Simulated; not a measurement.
A distorted cell of MoSe2 (2H-MoS2 type, space group P6_3/mmc):

```
CELL_PARAMETERS angstrom
      3.34890     0.00000     0.00000
     -1.67445     2.90024     0.00000
      0.00000     0.00000    13.26807
ATOMIC_POSITIONS crystal
  Mo 0.33333 0.66667 0.25000
  Mo 0.66667 0.33333 0.75000
  Se 0.33333 0.66667 0.62602
  Se 0.66667 0.33333 0.12602
  Se 0.66667 0.33333 0.37398
  Se 0.33333 0.66667 0.87398
```

Method: r2SCAN+rVV10 (plane waves to 500 eV, PAW, scalar-relativistic). k mesh 11×11×3 (Γ-centred), Fermi-Dirac smearing 0.05 eV. The energy includes the smearing's −TS. Compression counts positive. MoSe2 is run without spin polarisation. MoSe2 was relaxed with its symmetry unable to fall.

Q: What is the stress tensor (GPa)?

A: 
```
  -2.96     0.00     0.00
   0.00    -2.96     0.00
   0.00     0.00    -0.75
```
The pressure, a third of the trace, is -2.22 GPa.

Q: It is the relaxed cell scaled evenly to V/V₀ = 1.040, atoms relaxed where free. What is its energy relative to the relaxed cell?

A: 5.9 meV/atom.

(Under strain, the slope of the energy per volume gives the stress and its curvature an elastic modulus.)
